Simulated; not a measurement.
CdIn₂Te₄ in space group I-4 (No. 82; Cd on 2a, In on 2b, In on 2c, Te on 8g), PBE in a plane-wave PAW code, all energies at zero smearing, with the estimated change up to a 700 eV cutoff added, with one set of potentials and settings (totals compare only within such a set). Cell of 7 atoms (1 Cd, 2 In, 4 Te): -47372.677 eV.

| element | reference phase | E (eV/atom) |
|---|---|---|
| Cd | P6_3/mmc, 2 atoms in the cell | -8254.4547 |
| In | I4/mmm, 1 atoms in the cell | -5597.8481 |
| Te | P3_221, 3 atoms in the cell | -6979.9590 |

Formation energy per atom, worked out: (-47372.677 − 1×(-8254.4547) − 2×(-5597.8481) − 4×(-6979.9590))/7 = -0.384 eV/atom (-37 kJ per mol of atoms), at 0 K, without zero-point energy or fitted corrections.

The workflow started from an entry of the Crystallography Open Database (COD). Whether it is the stable phase at ambient conditions was not checked. The PBE relaxation kept the symmetry of its start; whether a distortion lowers the energy is not shown. The references are the lowest solids computed at this level, not always the standard phases. Spin–orbit coupling is left out wherever it is not named.

Potentials: the later of the program's two PAW sets.
